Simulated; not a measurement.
How far is this Cs2Ba2H from the hull?

All numbers below come from DFT PBE, scalar-relativistic, plane waves, PAW. Settings: cutoff 420 eV, Γ-centred meshes spaced at most about 0.3 Å⁻¹, and about 0.25 Å⁻¹ or finer for metals (2π included), Gaussian smearing. No spin polarisation.

Energies over the elements count from the elements' standard structures at the same level (H₂ as a molecule), with no fitted energy shifts.

Temperature and zero-point effects are left out. With hydrogen, zero-point motion can shift formation energies by some tens of meV/atom.

The competitors are the elements and 2 reference phases of this chemical system (from databases or known types: BaH2, CsH), relaxed at the same level; other known phases may be missing.

The candidate was reached from: random cell.

```cif
data_structure
_symmetry_space_group_name_H-M 'P 1'
_symmetry_Int_Tables_number 1
_cell_length_a 7.0072
_cell_length_b 7.0072
_cell_length_c 9.1254
_cell_angle_alpha 90.000
_cell_angle_beta 90.000
_cell_angle_gamma 120.000
_cell_volume 388.04
loop_
_atom_site_label
_atom_site_type_symbol
_atom_site_fract_x
_atom_site_fract_y
_atom_site_fract_z
_atom_site_occupancy
Cs1 Cs 0.33333 0.66667 0.50000 1
Cs2 Cs 0.66667 0.33333 0.50000 1
Ba1 Ba 0.33333 0.66667 0.00000 1
Ba2 Ba 0.66667 0.33333 0.00000 1
H1 H 0.00000 0.00000 0.00000 1
```

Question: Into what would it decompose?

Answer: Its formation energy is 0.673 eV/atom. The lowest competing mixture at this composition is this:

```csv
phase,space group,source,share of atoms,ΔE_f (eV/atom)
Cs,-,element,0.4000,-0.0025
Ba,-,element,0.3000,-0.0014
BaH2,Pnma (No. 62),Materials Project,0.3000,-0.511
```

The lowest database cells of Cs (-0.0025) and Ba (-0.0014) lie slightly below the reference, hence the non-zero entries.

The mixture lies at -0.155 eV/atom, and the candidate lies 0.83 eV/atom above it. The candidate matches no cell in the subsets of the Crystallography Open Database and the Materials Project at hand. The margin is far too high for a likely synthesis.
